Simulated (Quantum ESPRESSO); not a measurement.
```
CELL_PARAMETERS angstrom
      6.65497     0.00000     0.00000
      0.00000     6.90553     0.00000
      0.00000     0.00000     4.36577
ATOMIC_POSITIONS crystal
  Ca 0.00000 0.00000 0.00000
  Ca 0.50000 0.50000 0.50000
  Br 0.27960 0.32328 0.00000
  Br 0.72040 0.67672 0.00000
  Br 0.77960 0.17672 0.50000
  Br 0.22040 0.82328 0.50000
```
The cell was made here from a computed Materials Project entry: Br3 and its equivalents moved by 0.04 Å along (0.69, -0.72, 0.00), space group kept. The parent is CaBr2 in Pnnm; whether this form has been observed was not checked. Stability against distortions was not tested.

A lattice sum over point charges, one formal value an element (Ca +2, Br -1), with no Sternheimer factor, costs far less than a self-consistent run. Taken along the main axis of each site's self-consistent tensor, it gives:

```
site                   V along that axis, point charges (a.u.)
---------------------  ---------------------------------------
Ca (atoms 1, 2)                                          0.002
Br (atoms 3, 4, 5, 6)                                   -0.030
```

**Question.** How do the values of PBE PAW (JTH datasets; density from pw.x of a modified build of Quantum ESPRESSO, gradients reconstructed from it by a script) compare?

**Answer.** 
```
site  Vzz, PAW (a.u.)  PAW over point charges
----  ---------------  ----------------------
Ca             -0.065                       –
Br             -1.207                      41
```
  Cores are frozen. Against all-electron runs on small test molecules, this scheme's |Vzz| missed by −5 % on Br. Ca had no test against all-electron runs.
